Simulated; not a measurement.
TiS$_{2}$:
```cif
data_S2Ti
_chemical_formula_sum 'Ti1 S2'
_space_group_name_H-M_alt 'P 1'
_space_group_IT_number 1
_cell_length_a 3.41480
_cell_length_b 3.41480
_cell_length_c 5.78908
_cell_angle_alpha 90.000
_cell_angle_beta 90.000
_cell_angle_gamma 120.000
loop_
_space_group_symop_operation_xyz
  'x, y, z'
loop_
_atom_site_label
_atom_site_type_symbol
_atom_site_fract_x
_atom_site_fract_y
_atom_site_fract_z
_atom_site_occupancy
Ti1 Ti 0.00000 0.00000 0.00000 1
S1 S 0.33333 0.66667 0.24213 1
S2 S 0.66667 0.33333 0.75787 1
```

Relaxed with r²SCAN+D4.

Tabulate the valence density and the electron localisation function along the shortest Ti–S contact (2.42 Å), DFT-r²SCAN+D4 with PAW potentials.



```tsv
distance from Ti (Å)	density (e/Å³)	ELF
0.24	9.30	0.16
0.36	7.90	0.46
0.48	5.82	0.67
0.60	3.62	0.71
0.73	1.91	0.62
0.85	0.93	0.39
0.97	0.56	0.24
1.09	0.47	0.29
1.21	0.49	0.53
1.33	0.58	0.74
1.45	0.73	0.84
1.57	0.92	0.86
1.69	1.11	0.85
1.81	1.20	0.78
1.94	1.11	0.59
2.06	0.83	0.28
2.18	0.42	0.05
```

The density is the valence pseudo-density with augmentation charge, so density and ELF within about 1 Å of a nucleus are not all-electron values.

Space group P-3m1 (CdI2 type). Symmetry was held in the r²SCAN+D4 relaxation; phonons on a q-mesh show no instability. No spin polarisation was allowed.

Potentials: the later of the program's two PAW sets.
